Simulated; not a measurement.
Question: O (α-O2, C2/m), set ferromagnetic, is relaxed with DFT-PBEsol with PAW potentials. What lattice parameters of the conventional cell result?

Answer: a = 6.471 Å, b = 3.800 Å, c = 5.061 Å, β = 125.0°.

Question: Give the free coordinates with the occupied sites.

Answer: In one choice of origin and axes:

```csv
atom,site,symmetry,x,y,z
O,4i,m,0.0156,0.0000,0.1298
```

Question: Is it a metal or does it have a gap at this level?

Answer: A gap of 1.84 eV, indirect.

The PBEsol relaxation kept the symmetry of its start. Magnetic state: ferromagnetic, which is not the lowest found. Of 5 collinear starts compared on coarse meshes at this cell, an antiferromagnetic one came out lower by less than 1 meV/atom, with a gap of 1.94 eV; so small a difference was treated as a tie, and ties went to the first start. Textbook magnetic order: antiferromagnetic. The substance is a gas or liquid at ambient conditions; this is its low-temperature solid. No Hubbard U is applied. A crystal of weakly bound molecules computed without a dispersion correction: the cell and the soft elastic constants depend strongly on that, and the cell given here is much larger than the measured one.

Potentials: the later of the program's two PAW sets.
